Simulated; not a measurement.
HfSi2 (C49 type, space group Cmcm)

```
HfSi2
1.0
    1.84139    -7.29901     0.00000
    1.84139     7.29901     0.00000
    0.00000     0.00000     3.65821
Si Hf
4 2
Direct
  0.94568   0.05432   0.75000
  0.05432   0.94568   0.25000
  0.24976   0.75024   0.75000
  0.75024   0.24976   0.25000
  0.60551   0.39449   0.75000
  0.39449   0.60551   0.25000
```

The volume is varied about the relaxed value V₀ at fixed cell shape. The atoms relax within the cell's symmetry.

Calculation: PBE (plane waves to 420 eV, PAW, scalar-relativistic). k mesh 13×13×13 (Γ-centred), Fermi-Dirac smearing 0.05 eV. E stands for the smeared free energy. With the shape held, the modulus is that of even scaling; a crystal free to change shape is softer. HfSi2 is run without spin polarisation. HfSi2 was relaxed with its symmetry unable to fall. Relaxed HfSi2 has the space group of a phase filed in the COD or a table of measured cells, and wasn't matched to it further. Spin-orbit coupling is left out, though Hf is heavy. The zero of ΔE is the relaxed starting cell. The last digit holds for this mesh only.

| V (Å³/atom) | ΔE (meV/atom) |
|---|---|
| 15.406 | 27.0 |
| 15.602 | 16.9 |
| 15.799 | 9.3 |
| 15.996 | 4.0 |
| 16.192 | 1.0 |
| 16.389 | 0.0 |
| 16.586 | 0.9 |
| 16.782 | 3.7 |
| 16.979 | 8.2 |
| 17.176 | 14.3 |
| 17.372 | 21.9 |

### Question
What is the fitted pressure derivative B₀′?

### Answer
4.2.

### Question
What bulk modulus at fixed cell shape B₀ follows from a third-order Birch-Murnaghan fit?

### Answer
132 GPa.

(Under strain, the slope of the energy per volume gives the stress and its curvature an elastic modulus.)
